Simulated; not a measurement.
Here is the system:

Zr₂Cu:
```yaml
crystal:
  lattice:
    - [-1.61551, 1.61551, 5.60150]
    - [1.61551, -1.61551, 5.60150]
    - [1.61551, 1.61551, -5.60150]
  atoms:
    - { symbol: Cu, position: [0.00000, 0.00000, 0.00000] }
    - { symbol: Zr, position: [0.34582, 0.34582, 0.00000] }
    - { symbol: Zr, position: [0.65418, 0.65418, 0.00000] }
```

This is the PBE-relaxed structure.

Question: All from the unnamed program at the PBE level (PAW), unless another level is named. Predict the density of states at the Fermi level.

Answer: 0.54 states/eV per atom (mean over ±0.08 eV).

Question: Predict the formation energy from the elements (no fitted shifts).

Answer: -0.15 eV/atom.

Space group I4/mmm (MoSi2 or CaC2 type). The workflow started from an entry of the Crystallography Open Database (COD), which files this formula under 2 space groups. Its standing as an ambient phase is unchecked. The PBE relaxation kept the symmetry of its start; its stability against distortions is not shown here. No spin polarisation was allowed. The references are the lowest solids computed at this level, not always the standard phases. Spin–orbit coupling is left out wherever it is not named.

Potentials: the later of the program's two PAW sets.
